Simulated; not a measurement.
A starting guess for YC:

```xyz
2
Lattice="0.0000 2.5160 2.5160 2.5160 0.0000 2.5160 2.5160 2.5160 0.0000" Properties=species:S:1:pos:R:3 pbc="T T T"
C      0.0000     0.0000     0.0000
Y      2.5160     2.5160     2.5160
```

Q: What pressure does plane-wave PAW PBE find here?

A: 4.2 GPa.

Q: Cell and atoms are relaxed under the start's symmetry. What changes?

A: The volume grows by 3.3 % and the energy changes by -7 meV/atom; space group Fm-3m. Structure at the end of this first relaxation, on a coarse k-mesh:
```xyz
2
Lattice="0.0000 2.5431 2.5431 2.5431 0.0000 2.5431 2.5431 2.5431 0.0000" Properties=species:S:1:pos:R:3 pbc="T T T"
C      0.0000     0.0000     0.0000
Y      2.5431     2.5431     2.5431
```

The start of the workflow was typed in or built on a structure type; the Crystallography Open Database copy checked does not list it. Its standing as an ambient phase is unchecked. Symmetry was held in the PBE relaxation; its stability against distortions is not shown here. The run is not spin-polarised.

Potentials: the later of the program's two PAW sets.
